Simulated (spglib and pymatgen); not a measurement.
## WSe2: a form to analyse

Data:

```cif
data_Se4W2
_chemical_formula_sum 'W2 Se4'
_space_group_name_H-M_alt 'P 1'
_space_group_IT_number 1
_cell_length_a 3.31785
_cell_length_b 3.31785
_cell_length_c 24.06852
_cell_angle_alpha 90.000
_cell_angle_beta 90.000
_cell_angle_gamma 120.000
loop_
_space_group_symop_operation_xyz
  'x, y, z'
loop_
_atom_site_label
_atom_site_type_symbol
_atom_site_fract_x
_atom_site_fract_y
_atom_site_fract_z
_atom_site_occupancy
W1 W 0.66667 0.33333 0.14154 1
W2 W 0.33333 0.66667 0.85846 1
Se1 Se 0.33333 0.66667 0.21059 1
Se2 Se 0.66667 0.33333 0.78941 1
Se3 Se 0.66667 0.33333 0.92756 1
Se4 Se 0.33333 0.66667 0.07244 1
```

Problem. Find the space group, the conventional cell and the occupied Wyckoff positions.

Solution. Trigonal, point group -3m, Pearson symbol hP6; the primitive cell holds 6 atoms. Sites, in one of the equivalent choices of origin:

Space group P-3m1 (No. 164); a = 3.318 Å, b = 3.318 Å, c = 24.069 Å, α = 90.00°, β = 90.00°, γ = 120.00°

| atom | site | symmetry | x | y | z |
|---|---|---|---|---|---|
| W | 2d | 3m. | 0.6667 | 0.3333 | 0.1415 |
| Se | 2d | 3m. | 0.3333 | 0.6667 | 0.2106 |
| Se | 2d | 3m. | 0.3333 | 0.6667 | 0.0724 |

Structure: Materials Project mp-1023933, relaxed with DFT. Worked out with spglib and pymatgen to 0.01 Å.
